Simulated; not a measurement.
AlN:
```
AlN
1.0
    3.10480     0.00000     0.00000
   -1.55240     2.68884     0.00000
    0.00000     0.00000     4.96831
Al N
2 2
Direct
  0.66667   0.33333   0.49900
  0.33333   0.66667   0.99900
  0.66667   0.33333   0.88100
  0.33333   0.66667   0.38100
```

Relaxed with HSE06.

Question: Give charges and volumes of the independent atoms from Bader basins, plane-wave PAW HSE06.

Answer: 

```tsv
atom	Bader charge (e)	Bader volume (Å³)
Al1	+2.47	3.8
N3	-2.47	16.9
```

Space group P6_3mc (wurtzite). The cell was relaxed with HSE06 under the symmetry of its start.

Potentials: the earlier of the program's two PAW sets. The files were generated under PBE; for other functionals the program regenerates the frozen cores, and for LDA and PBEsol the local potential too.
